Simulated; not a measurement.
B6P: computed property card

B6P:
```cif
data_B36P6
_chemical_formula_sum 'B36 P6'
_space_group_name_H-M_alt 'R-3m :H'
_space_group_IT_number 166
_space_group_name_Hall '-R 3 2"'
_cell_length_a 5.97926
_cell_length_b 5.97926
_cell_length_c 11.82858
_cell_angle_alpha 90.000
_cell_angle_beta 90.000
_cell_angle_gamma 120.000
loop_
_atom_site_label
_atom_site_type_symbol
_atom_site_symmetry_multiplicity
_atom_site_Wyckoff_symbol
_atom_site_fract_x
_atom_site_fract_y
_atom_site_fract_z
_atom_site_occupancy
B1 B 18 h 0.15546 0.31092 0.02844 1
B2 B 18 h 0.20920 0.10460 0.11737 1
P1 P 6 c 0.00000 0.00000 0.40514 1
```
(The calculation used a cell of 14 atoms; values per cell refer to that cell.)

Space group R-3m (No. 166); conventional cell a = b = 5.9793 Å, c = 11.8286 Å, α = β = 90.00°, γ = 120.00°.

Method: r²SCAN in a plane-wave PAW code. Geometry: relaxed at this level of theory. Other levels are named where they apply.

**Cell and energy**

```yaml
volume_per_atom: 8.72 Å³
density: 2.61 g/cm³
Formation energy from the elements (no fitted shifts): -0.33 eV/atom
```

**Electronic structure**

```yaml
band_gap: 2.67 eV (indirect)
valence_band_maximum: at T
conduction_band_minimum: at L (3 equivalent valleys)
smallest_direct_gap_on_the_standard_path: 2.74 eV
electron_effective_mass: 0.19, 0.52, 1.0 mₑ (principal values)
hole_effective_mass: 0.32, 1.0, 1.0 mₑ (principal values)
HSE06 gap on the r²SCAN cell: 3.22 eV
```

**Mechanics**

```yaml
Bulk modulus (Birch–Murnaghan fit): 2060 kbar
Pressure derivative B′: 3.7
```

**Charges**

```yaml
bader_charges: B +0.12 to +0.14, P -0.81 e
```

The workflow started from a Materials Project entry (that database holds measured and hypothetical structures alike); the Crystallography Open Database copy checked does not list it. Whether it is the stable phase at ambient conditions was not checked. The r²SCAN relaxation kept the symmetry of its start; whether a distortion lowers the energy is not shown. The references are the lowest solids computed at this level, not always the standard phases.

Potentials: the earlier of the program's two PAW sets. The files were generated under PBE; for other functionals the program regenerates the frozen cores, and for LDA and PBEsol the local potential too.
